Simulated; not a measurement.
Name crystals whose computed values (PBEsol in a plane-wave PAW code) fall in these windows: B₀ by P(V) fit (GPa) 350 to 450; highest Γ mode, no LO–TO term (cm⁻¹) 150 to 210.



```json
[
 {"crystal": "Re, P-6m2 (Pearson symbol hP8)", "B₀ by P(V) fit (GPa)": "391", "highest Γ mode, no LO–TO term (cm⁻¹)": "179"},
 {"crystal": "IrW, L1₀ or tetragonal B2", "B₀ by P(V) fit (GPa)": "363", "highest Γ mode, no LO–TO term (cm⁻¹)": "157"},
 {"crystal": "MoN, rock salt", "B₀ by P(V) fit (GPa)": "359", "highest Γ mode, no LO–TO term (cm⁻¹)": "192"}
]
```
Others may fit too.

Built on a structure type that need not be the filed one of that space group: MoN, rock salt. Typed or built starts, not in the databases checked: Re, P-6m2 (Pearson symbol hP8); IrW, L1₀ or tetragonal B2. Not the usual ambient phase: Re, P-6m2 (Pearson symbol hP8). Standing as an ambient phase not checked: MoN, rock salt. Began spin-polarised and lost the moments: MoN, rock salt. Unstable at this level: MoN, rock salt. All cells were relaxed under the symmetry of their starts (and spin orders); stability against distortions was not tested throughout. Rows with no word on spin ran without spin polarisation. Scalar-relativistic: spin–orbit coupling is off unless named, which matters more the heavier the elements.

Potentials: the earlier of the program's two PAW sets. The files were generated under PBE; for other functionals the program regenerates the frozen cores, and for LDA and PBEsol the local potential too.
